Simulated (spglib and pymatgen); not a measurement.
Ni3Sn4: monoclinic, a = 12.2102 Å, b = 4.0546 Å, c = 5.1959 Å, α = 90.00°, β = 105.03°, γ = 90.00°.

Problem. Compute d for (2 -1 0) and (102) and their interplanar angle.

Solution. d(2 -1 0) = 3.341 Å, d(102) = 2.334 Å, angle between normals 75.6°; both lie in the zone [-2 -4 1].

Problem. Give the spacings of the planes (310) and (3 -2 3) and the angle between them.

Solution. d(310) = 2.822 Å, d(3 -2 3) = 1.159 Å, angle between normals 93.3°; both lie in the zone [1 -3 -3].

Problem. Compute d for (2 -2 1) and (1 -1 2) and their interplanar angle.

Solution. d(2 -2 1) = 1.743 Å, d(1 -1 2) = 2.023 Å, angle between normals 33.2°; both lie in the zone [-1 -1 0].

Structure: Materials Project mp-20174, relaxed with DFT. (spglib and pymatgen; tolerance 0.01 Å.)
